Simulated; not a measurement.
**Two-dimensional FGe, first-principles data**

FGe:
```xyz
4
Lattice="4.2845 0.0000 0.0000 -2.1423 3.7105 0.0000 0.0000 0.0000 35.0000" Properties=species:S:1:pos:R:3 pbc="T T F"
Ge     0.0000     2.4737    17.2073
Ge     2.1423     1.2368    17.7927
F      0.0000     2.4737    15.4359
F      2.1423     1.2368    19.5641
```
The layer is periodic in x and y and isolated along z.

Method: plane-wave PAW PBE. Lattice and atoms are relaxed at this level; other levels are named.

Structure:

```json
{
  "In-plane lattice": "a = 4.285 Å",
  "distance_between_the_outermost_nuclei": "4.13 Å"
}
```

Electronic structure:

```json
{
 "electronic_character": "zero-gap semimetal without spin–orbit coupling (bands touch at Γ)",
 "work_function": "7.05 eV",
 "Gap with spin–orbit coupling": "about 0.11 eV on the mesh and path"
}
```

Phonons:

```json
{
 "highest_zone_centre_frequency": "667 cm^-1",
 "Dynamical stability at Γ": "no clearly imaginary mode"
}
```

Space group P-3m1 (capped honeycomb (chair)-type). The layer was typed in or built on a layer type; whether it exists free-standing was not checked. The cell was relaxed with PBE under the symmetry of its start. Without spin–orbit coupling, the highest valence and lowest conduction bands are degenerate at Γ; the coupling lifts this degeneracy and opens the small gap. As this level gives no gap, phonon frequencies hold no LO–TO term and depend on the k-mesh and smearing (Fermi–Dirac, 0.1 eV here). Scalar-relativistic: spin–orbit coupling is off unless named, which matters more the heavier the elements.

Potentials: the later of the program's two PAW sets.
